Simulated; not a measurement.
Here is the system:

Relaxed TiAl₃ (D022 type, space group I4/mmm):

```xyz
4
Lattice="-1.9229 1.9229 4.3100 1.9229 -1.9229 4.3100 1.9229 1.9229 -4.3100" Properties=species:S:1:pos:R:3 pbc="T T T"
Al     0.0000     0.0000     4.3100
Al     0.0000     1.9229     2.1550
Al     1.9229     0.0000     2.1550
Ti     0.0000     0.0000     0.0000
```

In this cell atom 2 (Al, nearest neighbour Al at 2.719 Å; its periodic images, 3.85 Å or more away, move with it) is moved by s along Cartesian [111], unit vector (0.577, 0.577, 0.577); all other atoms and the cell stay fixed.

Computed with PBE (plane waves to 420 eV, PAW, scalar-relativistic). k mesh 14×14×14 (Γ-centred), Fermi-Dirac smearing 0.05 eV. Energies are smeared free energies. With partly filled bands, energies and forces of such displacements shift with the k mesh and the smearing. TiAl3 is run without spin polarisation. TiAl3 was relaxed with its symmetry unable to fall. ΔE is measured from the undisplaced structure.

The scan covers s from -0.270 to 0.270 Å in 11 points.

Is this a single well or a double well?

A single well with its minimum at or next to zero displacement.

Is the energy the same for equal positive and negative displacements?

Even: the same for both signs. With its periodic images moving along, the atom's site symmetry in this cell is -4m2.

What is the force constant k = d²E/ds² of this move at s = 0?

6.59 eV/Å².

(For displaced atoms, the force is minus the slope of the energy, and its curvature is a force constant, which sets phonon frequencies.)
